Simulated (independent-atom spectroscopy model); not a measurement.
# Nb₃NiS₆: microprobe k-ratios

Material: Nb₃NiS₆, density 5.01 g/cm³ (from a DFT-relaxed cell). Simulated microprobe data: single-scattering Monte Carlo (8000 tracks, Dirac elastic cross sections, Joy-Luo stopping), k-ratios against notional pure-element standards, absorption on the way out, no fluorescence or Coster-Kronig feeding. H to Be give no line.

Input settings:

```yaml
task: "epma"
elements: ["Nb", "Ni", "S"]
counts: [3, 1, 6]
density: 5.01   # g/cm^3
beam_energy: 20.0   # keV
take_off_angle: 52.5   # deg
```

Beam 20 keV at normal incidence, take-off angle 52.5°.

| line | mass share (%) | k-ratio | k / mass fraction | escaping fraction | mean depth (nm) |
| --- | --- | --- | --- | --- | --- |
| Nb Lα | 52.6 | 0.490 | 0.93 | 0.80 | 550 |
| Ni Kα | 11.1 | 0.110 | 0.99 | 0.96 | 430 |
| S Kα | 36.3 | 0.359 | 0.99 | 0.82 | 550 |

Run: 0.72 s of CPU time on 1 thread of Intel(R) Xeon(R) Processor @ 2.60GHz (shared host), peak memory 0.87 GiB. The time includes the standards where they had not yet been cached.
